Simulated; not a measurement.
Relaxed KYO₂ (space group R-3m):

```
KYO2
1.0
    1.71830     0.99206     6.14779
   -1.71830     0.99206     6.14779
    0.00000    -1.98412     6.14779
K Y O
1 1 2
Direct
  0.00000   0.00000   0.00000
  0.50000   0.50000   0.50000
  0.22888   0.22888   0.22888
  0.77112   0.77112   0.77112
```

In this cell atom 3 (O, nearest neighbour Y at 2.292 Å; its periodic images, 3.4 Å or more away, move with it) is moved by s along Cartesian z, unit vector (0.000, 0.000, 1.000); all other atoms and the cell stay fixed.

All values below come from PBEsol (plane waves to 420 eV, PAW, scalar-relativistic). k mesh 9×9×9 (Γ-centred), Fermi-Dirac smearing 0.05 eV. The energy includes the smearing's −TS. Stress and pressure are positive under compression. F∥ is the force on the atom along that direction. KYO2 is run without spin polarisation. KYO2 was relaxed with its symmetry unable to fall. This structure of KYO2 comes from the Materials Project and wasn't matched to a measured cell, so whether it has been observed is unchecked. The zero of ΔE is the undisplaced structure.

```tsv
s (Å)	F∥ (eV/Å)	ΔE (meV/cell)	P (GPa)
-0.690	5.473	2094	18.1
-0.552	4.764	…	14.0
-0.414	3.763	792	10.0
-0.276	2.567	354	6.1
-0.138	1.282	88	2.7
0.000	0.000	0	0.0
0.138	-1.223	85	-2.0
0.276	-2.360	334	…
0.414	-3.405	732	-3.5
0.552	-4.359	1269	…
0.690	-5.225	1931	…
```

Q: Fill in the missing entries.

A: 
- -0.552, ΔE (meV/cell): 1384
- 0.276, P (GPa): -3.2
- 0.552, P (GPa): -3.0
- 0.690, P (GPa): -1.7

(For displaced atoms, the force is minus the slope of the energy, and its curvature is a force constant, which sets phonon frequencies.)
